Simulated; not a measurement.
CsCl:
```
CsCl
1.0
    0.00000     3.36829     3.36829
    3.36829     0.00000     3.36829
    3.36829     3.36829     0.00000
Cs Cl
1 1
Direct
  0.00000   0.00000   0.00000
  0.50000   0.50000   0.50000
```

Relaxed with LDA.

Task: Decompose the optical modes at the zone centre into irreducible representations, and say which are infrared and Raman allowed.

Result: Point group m-3m: Γ_opt = T1u. Infrared: T1u. Raman: none.

Task: Assign frequencies (DFPT, DFT-LDA with PAW potentials; without the LO–TO term).

Result: T1u 114 cm⁻¹.

Space group Fm-3m (rock salt). The first step of the workflow began from a Materials Project structure, measured or hypothetical; the Crystallography Open Database files this formula in space group No. 225, but the cells were not matched. It is not the phase usual at ambient conditions (space group No. 221). The LDA relaxation kept the symmetry of its start; whether a distortion lowers the energy is not shown. Scalar-relativistic: spin–orbit coupling is off unless named, which matters more the heavier the elements.

Potentials: the earlier of the program's two PAW sets. The files were generated under PBE; for other functionals the program regenerates the frozen cores, and for LDA and PBEsol the local potential too.
